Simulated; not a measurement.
WO3:
Space group P6/mmm (No. 191); a = 7.389 Å, b = 7.389 Å, c = 3.800 Å, α = 90.00°, β = 90.00°, γ = 120.00°

```json
[
 {"atom": "W", "site": "3f", "symmetry": "mmm", "x": "0.0000", "y": "0.5000", "z": "0.0000"},
 {"atom": "O", "site": "6l", "symmetry": "mm2", "x": "0.2146", "y": "0.4291", "z": "0.0000"},
 {"atom": "O", "site": "3g", "symmetry": "mmm", "x": "0.5000", "y": "0.5000", "z": "0.5000"}
]
```

This is the PBEsol-relaxed structure.

All from DFT-PBEsol with PAW potentials, unless another level is named. Predict the Bader charges.

W +3.06, O -1.03 to -1.02 e.

What about the Born charges (a third of the trace)?

W +12.17, O -4.32 to -3.93 e.

The workflow started from a Materials Project entry (that database holds measured and hypothetical structures alike); the Crystallography Open Database files this formula in space group No. 191, but the cells were not matched. Its standing as an ambient phase is unchecked. The cell was relaxed with PBEsol under the symmetry of its start; its stability against distortions is not shown here. No spin polarisation was allowed. No Hubbard U is applied. Scalar-relativistic: spin–orbit coupling is off unless named, which matters more the heavier the elements.

Potentials: the later of the program's two PAW sets.
